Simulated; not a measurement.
SiGe (CsCl type), relaxed and computed with several functionals (plane waves, PAW).

| functional | a (Å) | ΔH_f (eV/atom) | B₀ by P(V) fit (GPa) |
|---|---|---|---|
| PBE | 3.242 | 0.51 | 73.1 |
| PBEsol | 3.197 | 0.41 | 85.1 |
| LDA | ? | ? | ? |
| r²SCAN | 3.215 | 0.74 | 77.3 |

Problem. Complete the blanks.

Solution. 
- LDA, a (Å): 3.180
- LDA, ΔH_f (eV/atom): 0.45
- LDA, B₀ by P(V) fit (GPa): 87.0

Constructed cells (a structure type filled with these elements, in neither database checked): SiGe, CsCl type. Unstable at this level: SiGe, CsCl type with PBE; SiGe, CsCl type with PBEsol; SiGe, CsCl type with LDA. All cells were relaxed under the symmetry of their starts (and spin orders); stability against distortions was not tested throughout. Spin–orbit coupling is left out wherever it is not named.

Potentials: the later of the program's two PAW sets.

The program is a plane-wave DFT code.

Formation energies count from the lowest solids of the elements computed at the same level, not from gases.
